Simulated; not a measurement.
**From formation energies to a reaction energy: YAl2F**

All numbers below come from an electronic-structure code, DFT PBE, scalar-relativistic, plane waves, PAW. All cells share a 420 eV cutoff and Γ-centred k meshes spaced at most about 0.3 Å⁻¹ (about 0.25 or finer for metals, 2π included). No spin polarisation.

Energies over the elements count from the elements' standard structures at the same level (F₂ as a molecule), with no fitted energy shifts.

Temperature and zero-point effects are left out.

A trial structure of YAl2F (reached from: a relaxed cell, shaken at random and relaxed again; relaxed: space group Ima2 (No. 46), a = 4.442 Å, b = 8.223 Å, c = 7.827 Å) has a formation energy of -1.308 eV/atom. At its composition the lowest mixture among the elements and 10 reference phases computed alike (others may be missing) consists of these:

```json
{"phase": "YAl3 (P6_3/mmc)", "source": "Materials Project", "ΔE_f (eV/atom)": "-0.443"}
{"phase": "YF3 (Pnma)", "source": "COD", "ΔE_f (eV/atom)": "-4.114"}
```

Question: Write the balanced decomposition and find its energy per atom, per formula unit and per mole of formula units.

Answer: Balancing Y, Al and F gives 3 YAl2F → 2 YAl3 + YF3. The left side holds 12 atoms, and the products take 8/12 (YAl3) and 4/12 (YF3) of them. The mixture therefore lies at 8/12 × (-0.443) + 4/12 × (-4.114) = -1.667 eV/atom. The reaction energy is -1.667 − (-1.308) = -0.359 eV/atom. Times 4 atoms that is -1.436 eV per YAl2F, and times 96.485 it is -139 kJ per mole of YAl2F. Decomposition is downhill, so the trial structure is unstable against this mixture.
